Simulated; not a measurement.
Simulated powder pattern, neutron, λ = 1.5401 Å (kinematic, ideal powder, no thermal factors, coherent scattering alone; the 30 strongest lines at most, above 1 %, up to 2θ = 90°):

```json
[
 {"2θ (°)": "41.79", "I/Imax (%)": "100"},
 {"2θ (°)": "60.59", "I/Imax (%)": "27"},
 {"2θ (°)": "76.31", "I/Imax (%)": "79"}
]
```

The pattern belongs to a structure relaxed with DFT-PBE with PAW potentials.

**Question.** Pick the material that matches.
A. Ru, bcc (W type)
B. KMgF3, cubic perovskite
C. O, bcc (W type)
D. ZrGe, NiAs type

**Answer.** A, Ru, bcc (W type)

**Question.** Give the lattice parameters.

**Answer.** a = 3.053 Å.

Space group Im-3m (bcc (W type)). The start of the workflow was typed in or built on a structure type; neither database checked (COD, Materials Project) lists it. It is not the phase usual at ambient conditions (space group No. 194). The PBE relaxation kept the symmetry of its start; its stability against distortions is not shown here. No spin polarisation was allowed.

Potentials: the later of the program's two PAW sets.
